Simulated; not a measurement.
A starting guess for Mg3SnO:

```xyz
5
Lattice="4.2600 0.0000 0.0000 0.0000 4.2600 0.0000 0.0000 0.0000 4.2600" Properties=species:S:1:pos:R:3 pbc="T T T"
Sn     0.0000     0.0000     0.0000
O      2.1300     2.1300     2.1300
Mg     2.1300     2.1300     0.0000
Mg     2.1300     0.0000     2.1300
Mg     0.0000     2.1300     2.1300
```

Problem. What pressure does DFT-PBEsol with PAW potentials find here?

Solution. 5.1 GPa.

Problem. Cell and atoms are relaxed under the start's symmetry. What changes?

Solution. The volume grows by 6.2 % and the energy changes by -15 meV/atom; space group Pm-3m. Structure at the end of this first relaxation, on a coarse k-mesh:
```xyz
5
Lattice="4.3461 0.0000 0.0000 0.0000 4.3461 0.0000 0.0000 0.0000 4.3461" Properties=species:S:1:pos:R:3 pbc="T T T"
Sn     0.0000     0.0000     0.0000
O      2.1730     2.1730     2.1730
Mg     2.1730     2.1730     0.0000
Mg     2.1730     0.0000     2.1730
Mg     0.0000     2.1730     2.1730
```

The start of the workflow was typed in or built on a structure type; neither database checked (COD, Materials Project) lists it. Its standing as an ambient phase is unchecked. The cell was relaxed with PBEsol under the symmetry of its start; its stability against distortions is not shown here. Scalar-relativistic: spin–orbit coupling is off unless named, which matters more the heavier the elements.

Potentials: the later of the program's two PAW sets.
